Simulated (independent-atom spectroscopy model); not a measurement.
Photoelectron survey of YSi₂Rh₂

Material: YSi₂Rh₂, density 7.23 g/cm³ (from a cell in the Crystallography Open Database). Peak areas are calculated for a homogeneous solid (computed cross sections, dipole angular factors, TPP-2M paths, tabulated binding energies of the elements, no chemical shifts). The TPP-2M gap parameter is set to 0, which shortens the paths if the solid is an insulator. At this photon energy non-dipole terms are ignored and TPP-2M is extrapolated. Listed are full shells bound by more than 14 eV, with kinetic energy above 150 eV and area above 1 % of the strongest (a doublet is listed only if both partners pass the cuts on binding and kinetic energy, and then whole if its stronger partner passes 1 %); Auger lines and the 2s levels of N, O and F are left out, and shallow levels are bands in real solids.

Conditions: photon energy 2984.3 eV, 54.7° between source and analyser.

| binding energy (eV) | assignment | relative intensity |
| --- | --- | --- |
| 23.1 | Y 4p3/2 | 3.8 |
| 24.4 | Y 4p1/2 | 2.0 |
| 43.8 | Y 4s | 2.8 |
| 47.3 | Rh 4p3/2 | 16.0 |
| 50.5 | Rh 4p1/2 | 8.6 |
| 81.4 | Rh 4s | 9.6 |
| 99.2 | Si 2p3/2 | 3.2 |
| 99.8 | Si 2p1/2 | 1.6 |
| 149.7 | Si 2s | 10.9 |
| 155.8 | Y 3d5/2 | 10.1 |
| 157.7 | Y 3d3/2 | 7.0 |
| 298.8 | Y 3p3/2 | 28.1 |
| 307.2 | Rh 3d5/2 | 51.8 |
| 310.6 | Y 3p1/2 | 14.9 |
| 311.9 | Rh 3d3/2 | 36.2 |
| 392.0 | Y 3s | 15.8 |
| 496.5 | Rh 3p3/2 | 90.8 |
| 521.3 | Rh 3p1/2 | 47.9 |
| 628.1 | Rh 3s | 42.6 |
| 1839.0 | Si 1s | 93.5 |
| 2080.0 | Y 2p3/2 | 100.0 |
| 2156.0 | Y 2p1/2 | 50.0 |
| 2373.0 | Y 2s | 26.7 |

**Question.** How do the shares of the listed intensity compare with the atomic fractions?

**Answer.** Rh: 45.0 % of the intensity, 40.0 % of the atoms; Y: 38.8 % of the intensity, 20.0 % of the atoms; Si: 16.2 % of the intensity, 40.0 % of the atoms. Subshell cross sections and mean free paths differ from peak to peak.
